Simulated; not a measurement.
**Kick test of a cell of LaAl2Zn2**

The cell was reached from a generator's guess, though it ends in a space group that the part of the Crystallography Open Database at hand lists for this formula.

All numbers below come from an electronic-structure code, DFT PBE, scalar-relativistic, plane waves, PAW. Plane waves to 420 eV, a k mesh through Γ of 10×10×10 on the computed 5-atom cell and Gaussian smearing (0.10 eV); no spin polarisation.

The cell below (5 atoms, space group I4/mmm (No. 139)) is relaxed within its symmetry.

```
CELL_PARAMETERS angstrom
-2.13508 2.13508 5.50004
2.13508 -2.13508 5.50004
2.13508 2.13508 -5.50004
ATOMIC_POSITIONS crystal
La 0.00000 0.00000 0.00000
Al 0.75000 0.25000 0.50000
Al 0.25000 0.75000 0.50000
Zn 0.61336 0.61336 0.00000
Zn 0.38664 0.38664 0.00000
```

For the test a repeat of it with 10 atoms (edges 6.04, 6.04, 6.27 Å) was strained at random (σ = 1.5 % a component), the atoms were moved at random (σ = 0.05 Å), and all was relaxed again on a coarse 4×4×4 mesh (in the run’s order of axes) with 0.20 eV smearing, with no symmetry imposed.

Problem. Is the structure stable against such a distortion?

Solution. It returns, within 1 meV/atom of the unmoved cell on that mesh and with the same symmetry when read at 0.1 Å (Cm at 0.01 Å, so small strains and shifts remain). No instability shows in this cell; modes of other wave vectors, which need another repeat, aren't tested.

Wall-clock times, where recorded: PBE single point (10 atoms), 41 s; PBE cell relaxation (2 runs, 5 to 10 atoms), 2.7 to 6 min each. They ran on one thread of Intel Xeon at 2.5 GHz (Skylake/Cascade Lake). Launch command: `dft run input.yaml --threads 1 --pin off --max-ram 2560MiB --backend cpu --events-out ev --progress --plain --runs-dir out`. This isn't a like-for-like benchmark. The hosts were shared with other jobs. The program was a development build.
